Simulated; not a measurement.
A run. Input:

Input:
```yaml
crystal:
  lattice:
    - [5.012898551, 0.0, 0.0]
    - [0.0, 5.8966792731, 0.0]
    - [-0.1039337303, 0.0, 5.0561866304]
  atoms:
    - { symbol: Cd, position: [0.5, 0.6903991135, 0.75] }
    - { symbol: Cd, position: [0.5, 0.3096008865, 0.25] }
    - { symbol: W, position: [0.0, 0.1763943152, 0.75] }
    - { symbol: W, position: [0.0, 0.8236056848, 0.25] }
    - { symbol: O, position: [0.798591925, 0.0962093089, 0.0532407734] }
    - { symbol: O, position: [0.201408075, 0.9037906911, 0.9467592266] }
    - { symbol: O, position: [0.201408075, 0.0962093089, 0.4467592266] }
    - { symbol: O, position: [0.798591925, 0.9037906911, 0.5532407734] }
    - { symbol: O, position: [0.7562800081, 0.3688714414, 0.6152592316] }
    - { symbol: O, position: [0.2437199919, 0.6311285586, 0.3847407684] }
    - { symbol: O, position: [0.2437199919, 0.3688714414, 0.8847407684] }
    - { symbol: O, position: [0.7562800081, 0.6311285586, 0.1152592316] }
kpoints:
  mp_grid: { grid: [6, 5, 6] }
  band_path:
    path:
      - [[0.0, 0.0, 0.0], [0.0, 0.5, 0.0], [0.0, 0.5, 0.5], [0.0, 0.0, 0.5], [0.0, 0.0, 0.0], [-0.5, 0.0, 0.5], [-0.5, 0.5, 0.5], [0.0, 0.5, 0.0], [-0.5, 0.5, 0.0], [-0.5, 0.0, 0.0], [0.0, 0.0, 0.0]]  # Γ-Z-D-B-Γ-A-E-Z-C_2-Y_2-Γ
      - [VBM, CBM]
    npoints: 11
basis: { xc_grid: 2 }
hamiltonian:
  xc: pbesol
  pseudopotentials: { kind: paw }
scf:
  n_extra_bands: 24
  convergence: { dr2_threshold: 0.0000000001 }
  occupations: { method: fixed }
checkpoint: { write: static.run }
output:
  forces: true
  stress: true
  eigenvalues: true
  cutoff_correction: 700 eV
  dos:
    e_range: [-15.0, 12.0]
    de: 0.05
    nscf_kmesh: { grid: [9, 7, 8] }
    projected: { site_lists: { cell: [Cd, O, W] } }
```

Output (shortened):

```
Pseudopotential: Cd, paw, valence charge 20
Pseudopotential: W, paw, valence charge 14
Pseudopotential: O, paw, valence charge 6
Functional definition: PBEsol
Crystal: 12 atoms, lattice volume = 149.458 Å³
Basis set: ecut = 420 eV, 2909 PW (Γ), exchange–correlation on 72×80×72 points (8 copies of the dense FFT grid, shifted against one another)
Bands: 82, of which v1, the nominal top of the filled ones, is band 58 counted from 1 (57 counted from 0)
Symmetry: 4 space group operations
Space group: P2/c (ITA 13), of the structure as read, at distance tolerance 5.3e-5 Å
k-points: 60 of 180
SCF iter   1: F=—  HF=-41370.583194 eV  |F-HF|=—  |Δ(HF+E_count)|=         —  Δρ=1.82e-2  dr2=4.39e-1  ethr=1.77e-3  ⟨swp⟩=4.7  Hψ=16416  notcnv=0  defer=1291
preconditioner: auto → Resta (q_TF=auto, 2.615 Å⁻¹)
SCF iter   2: F=—  HF=-41370.501185 eV  |F-HF|=—  |Δ(HF+E_count)|=   8.20e-2  Δρ=6.20e-3  dr2=6.92e-2  ethr=3.78e-4  ⟨swp⟩=2.0  Hψ=6713  notcnv=0  defer=1287
SCF iter   3: F=—  HF=-41370.489457 eV  |F-HF|=—  |Δ(HF+E_count)|=   1.17e-2  Δρ=1.74e-3  dr2=3.94e-3  ethr=5.97e-5  ⟨swp⟩=2.0  Hψ=5921  notcnv=0  defer=1317
SCF iter   4: F=—  HF=-41370.489432 eV  |F-HF|=—  |Δ(HF+E_count)|=   2.55e-5  Δρ=8.76e-4  dr2=1.01e-3  ethr=3.40e-6  ⟨swp⟩=2.1  Hψ=6294  notcnv=0  defer=1320
SCF iter   5: F=—  HF=-41370.489370 eV  |F-HF|=—  |Δ(HF+E_count)|=   6.17e-5  Δρ=2.84e-4  dr2=8.03e-5  ethr=8.72e-7  ⟨swp⟩=2.0  Hψ=5501  notcnv=0  defer=1236
SCF iter   6: F=—  HF=-41370.489301 eV  |F-HF|=—  |Δ(HF+E_count)|=   6.91e-5  Δρ=5.83e-5  dr2=4.28e-6  ethr=6.93e-8  ⟨swp⟩=2.0  Hψ=5598  notcnv=0  defer=1039
SCF iter   7: F=—  HF=-41370.489302 eV  |F-HF|=—  |Δ(HF+E_count)|=   9.45e-7  Δρ=2.11e-5  dr2=5.55e-7  ethr=3.69e-9  ⟨swp⟩=2.0  Hψ=5997  notcnv=0  defer=1039
SCF iter   8: F=—  HF=-41370.489303 eV  |F-HF|=—  |Δ(HF+E_count)|=   1.11e-6  Δρ=4.83e-6  dr2=3.95e-8  ethr=4.79e-10  ⟨swp⟩=2.0  Hψ=6401  notcnv=0  defer=1039
SCF iter  11: F=-41370.489303 eV  HF=-41370.489303 eV  |F-HF|=7.28e-12  |Δ(HF+E_count)|=  1.53e-10  Δρ=7.95e-8  dr2=6.72e-12  ethr=1.00e-12  ⟨swp⟩=10.7  Hψ=25634  notcnv=0
SCF 1 converged in 11 iterations: F = -41370.489303 eV  dr2 = 6.72e-12
NSCF: frozen V_eff on 80 k-points
NSCF: frozen V_eff on 80 k-points
NSCF: frozen V_eff on 80 k-points
NSCF: frozen V_eff on 80 k-points
NSCF: frozen V_eff on 80 k-points
NSCF: frozen V_eff on 26 k-points
NSCF: frozen V_eff on 11 k-points
NSCF: frozen V_eff on 46 k-points
NSCF: frozen V_eff on 18 k-points
NSCF: frozen V_eff on 46 k-points
NSCF: frozen V_eff on 28 k-points
NSCF: frozen V_eff on 18 k-points
NSCF: frozen V_eff on 18 k-points
NSCF: frozen V_eff on 18 k-points
NSCF: frozen V_eff on 123 k-points
NSCF: frozen V_eff on 148 k-points
SCF converged after 11 iterations
Free energy (F): -41370.489303 eV
Harris-Foulkes:  -41370.489303 eV  (|F-HF|=7.28e-12)
Internal energy: -41370.489303 eV  (E = F + TS)
E sigma→0 (E₀):  -41370.489303 eV
Estimated correction to a cutoff of 700 eV: -0.058534 eV
Fermi energy:    9.098177 eV
--- Per-component energies (eV) ---
  E_band       = -1339.574010
  E_kinetic    = 3298.051388
  E_local      = -11300.580846  (includes V_loc(G=0)·N_el)
  E_nonlocal   = 467.046542
  E_hartree    = 4738.173574
  E_xc         = -1456.519109
  E_vxc        = -1656.861642  (∫ρ·V_xc dr)
  E_paw        = -26121.222668  (= ΣΔE_a)
  E_vpaw       = -1623.595972  (= ΣTr[D̂ρ^β])
  E_aug_tail   = 0.019447  (compensation charges beyond the density's cutoff)
  E_ewald      = -10996.867438
  E_core_change = 1.409807  (= ΣΔE_core)
  E_smearing   =  0.000000  (= −TS)
  E_closure    = 0.000000  (closes the sum)
  Σ components = -41370.489303   (vs F -41370.489303, Δ=0.00e0)
  [band-id]    e_kinetic+e_local+e_nonlocal+2·e_hartree+e_vxc+e_vpaw+e_augmentation_tail = -1339.573936   (vs E_band -1339.574010, Δ=7.44e-5)
--- Forces (eV/Å), atoms counted from 1 ---
  atom   1  Cd     0.00000000    -0.00040877     0.00000000
  atom   2  Cd     0.00000000     0.00040877     0.00000000
  atom   3  W      0.00000000     0.00032242     0.00000000
  atom   4  W      0.00000000    -0.00032242     0.00000000
  atom   5  O      0.00025560    -0.00007144    -0.00079621
  atom   6  O     -0.00025560     0.00007144     0.00079621
  atom   7  O     -0.00025560    -0.00007144     0.00079621
  atom   8  O      0.00025560     0.00007144    -0.00079621
  atom   9  O     -0.00013108     0.00019980    -0.00021482
  atom  10  O      0.00013108    -0.00019980     0.00021482
  atom  11  O      0.00013108     0.00019980     0.00021482
  atom  12  O     -0.00013108    -0.00019980    -0.00021482
  max |Σ_I F_I| component: 2.17e-19 eV/Å
--- Stress (GPa, compression-positive) ---
        0.001224       0.000000       0.004351
        0.000000       0.007787       0.000000
        0.004351       0.000000      -0.002985
  P = ⅓ Tr σ = 0.0020 GPa (0.020 kbar)
--- Band table (eV; the first three rows and the last of 60) ---
  k-point 0: bands = ["-90.4698", "-90.4695", "-64.9368", "-64.9302", "-51.6167", "-51.6139", "-51.6080", "-51.6046", "-51.5810", "-51.5807", "-29.3467", "-29.3139", "-29.3103", "-29.2398", "-29.2297", "-29.1708", "-8.9436", "-7.8013", "-7.5715", "-7.5644", …
  k-point 1: bands = ["-90.4697", "-90.4695", "-64.9363", "-64.9307", "-51.6166", "-51.6142", "-51.6077", "-51.6048", "-51.5810", "-51.5807", "-29.3464", "-29.3206", "-29.3042", "-29.2534", "-29.2152", "-29.1718", "-8.8595", "-7.7992", "-7.6958", "-7.6640", …
  k-point 2: bands = ["-90.4697", "-90.4696", "-64.9351", "-64.9319", "-51.6162", "-51.6149", "-51.6068", "-51.6052", "-51.5809", "-51.5808", "-29.3443", "-29.3301", "-29.2950", "-29.2692", "-29.1979", "-29.1757", "-8.6251", "-7.9557", "-7.7964", "-7.7460", …
  k-point 59: bands = ["-90.4696", "-90.4696", "-64.9335", "-64.9335", "-51.6157", "-51.6157", "-51.6059", "-51.6059", "-51.5808", "-51.5808", "-29.3398", "-29.3398", "-29.2835", "-29.2835", "-29.1833", "-29.1833", "-8.2069", "-8.2069", "-7.7837", "-7.7837", …
```

Cost: roughly 5 core-minutes on shared cores.

The workflow started from a Materials Project entry (that database holds measured and hypothetical structures alike); the Crystallography Open Database files this formula in space group No. 13, but the cells were not matched. Whether it is the stable phase at ambient conditions was not checked. The PBEsol relaxation kept the symmetry of its start; of distortions, only those at the zone centre were tested. The run is not spin-polarised. No Hubbard U is applied. Scalar-relativistic: spin–orbit coupling is off unless named, which matters more the heavier the elements.

Potentials: the later of the program's two PAW sets.

The program is a plane-wave DFT code.
